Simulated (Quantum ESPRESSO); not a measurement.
```
GaLiH4
1.0
    3.24447    -3.49908     0.00000
    3.24447     3.49908     0.00000
    0.00000     0.00000     5.96790
Li Ga H
2 2 8
Direct
  0.57064   0.42936   0.75000
  0.42936   0.57064   0.25000
  0.17655   0.82345   0.75000
  0.82345   0.17655   0.25000
  0.32450   0.67550   0.54309
  0.67550   0.32450   0.45691
  0.67550   0.32450   0.04309
  0.32450   0.67550   0.95691
  0.84842   0.74985   0.75000
  0.15158   0.25015   0.25000
  0.74985   0.84842   0.25000
  0.25015   0.15158   0.75000
```
The cell was made here from a computed Materials Project entry: strained by -2 % along the third axis of the standard frame and by +1 % across it, atoms relaxed (PBE without dispersion, pw.x of a modified build of Quantum ESPRESSO, symmetry kept). The parent is LiGaH4 in Cmcm; whether this form has been observed was not checked. Stability against distortions was not tested.

A lattice sum over point charges, one formal value an element (Li +1, Ga +3, H -1), with no Sternheimer factor, costs far less than a self-consistent run. Taken along the main axis of each site's self-consistent tensor, it gives:

| site | V along that axis, point charges (a.u.) |
|---|---|
| Ga (atoms 3, 4) | 0.021 |
| H1 (atoms 5, 6, 7, 8) | 0.208 |
| H2 (atoms 9, 10, 11, 12) | 0.218 |

How do the values of PBE PAW (JTH datasets; density from pw.x of Quantum ESPRESSO, gradients reconstructed from it by a script) compare?


```json
[
 {"site": "Ga", "Vzz, PAW (a.u.)": "0.482", "PAW over point charges": "23"},
 {"site": "H1", "Vzz, PAW (a.u.)": "0.113", "PAW over point charges": "0.5"},
 {"site": "H2", "Vzz, PAW (a.u.)": "0.118", "PAW over point charges": "0.5"}
]
```
  Cores are frozen. Against all-electron runs on small test molecules, this scheme's |Vzz| missed by −8 % on Ga, −3 to +1 % on H.
